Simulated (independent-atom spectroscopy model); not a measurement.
## Be: photoelectron survey

Material: Be, density 1.85 g/cm³ (nominal value). Simulated without chemical shifts from Dirac-Slater cross sections, dipole angular factors and TPP-2M paths; analyser transmission is flat. The TPP-2M gap parameter is set to 0, which shortens the paths if the solid is an insulator. Listed are full shells bound by more than 14 eV, with kinetic energy above 150 eV and area above 1 % of the strongest (a doublet is listed only if both partners pass the cuts on binding and kinetic energy, and then whole if its stronger partner passes 1 %); Auger lines and the 2s levels of N, O and F are left out, and shallow levels are bands in real solids.

Input settings:

```yaml
task: "xps"
elements: ["Be"]
counts: [1]
density: 1.85   # g/cm^3
photon_energy: 1486.7   # eV
source_analyser_angle: 54.7   # deg
valence_electrons: 2
tpp_gap_parameter: 0.0   # eV
```

Conditions: photon energy 1486.7 eV, 54.7° between source and analyser.

```csv
binding energy (eV),assignment,relative intensity
111.5,Be 1s,100.0
```
